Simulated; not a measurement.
A starting guess for GeRh₂:

```yaml
crystal:
  lattice:
    - [5.44000, 0.00000, 0.00000]
    - [0.00000, 4.00000, 0.00000]
    - [0.00000, 0.00000, 7.57000]
  atoms:
    - { symbol: Ge, position: [0.28700, 0.75000, 0.60500] }
    - { symbol: Ge, position: [0.71300, 0.25000, 0.39500] }
    - { symbol: Ge, position: [0.21300, 0.25000, 0.10500] }
    - { symbol: Ge, position: [0.78700, 0.75000, 0.89500] }
    - { symbol: Rh, position: [0.97100, 0.75000, 0.20700] }
    - { symbol: Rh, position: [0.02900, 0.25000, 0.79300] }
    - { symbol: Rh, position: [0.52900, 0.25000, 0.70700] }
    - { symbol: Rh, position: [0.47100, 0.75000, 0.29300] }
    - { symbol: Rh, position: [0.83700, 0.75000, 0.57100] }
    - { symbol: Rh, position: [0.16300, 0.25000, 0.42900] }
    - { symbol: Rh, position: [0.66300, 0.25000, 0.07100] }
    - { symbol: Rh, position: [0.33700, 0.75000, 0.92900] }
```

Question: What pressure and largest force component does LDA (plane waves, PAW) find here?

Answer: -5.8 GPa and 0.19 eV/Å.

Question: Cell and atoms are relaxed under the start's symmetry. What changes?

Answer: The volume shrinks by 2.4 % and the energy changes by -7 meV/atom; space group Pnma. Structure at the end of this first relaxation, on a coarse k-mesh:
```yaml
crystal:
  lattice:
    - [5.37723, 0.00000, 0.00000]
    - [0.00000, 3.97666, 0.00000]
    - [0.00000, 0.00000, 7.51767]
  atoms:
    - { symbol: Ge, position: [0.29004, 0.75000, 0.60309] }
    - { symbol: Ge, position: [0.70996, 0.25000, 0.39691] }
    - { symbol: Ge, position: [0.20996, 0.25000, 0.10309] }
    - { symbol: Ge, position: [0.79004, 0.75000, 0.89691] }
    - { symbol: Rh, position: [0.97083, 0.75000, 0.20634] }
    - { symbol: Rh, position: [0.02917, 0.25000, 0.79366] }
    - { symbol: Rh, position: [0.52917, 0.25000, 0.70634] }
    - { symbol: Rh, position: [0.47083, 0.75000, 0.29366] }
    - { symbol: Rh, position: [0.83681, 0.75000, 0.57002] }
    - { symbol: Rh, position: [0.16319, 0.25000, 0.42998] }
    - { symbol: Rh, position: [0.66319, 0.25000, 0.07002] }
    - { symbol: Rh, position: [0.33681, 0.75000, 0.92998] }
```

The workflow started from an entry of the Crystallography Open Database (COD). Whether it is the stable phase at ambient conditions was not checked. The cell was relaxed with LDA under the symmetry of its start; whether a distortion lowers the energy is not shown. No spin polarisation was allowed.

Potentials: the later of the program's two PAW sets.
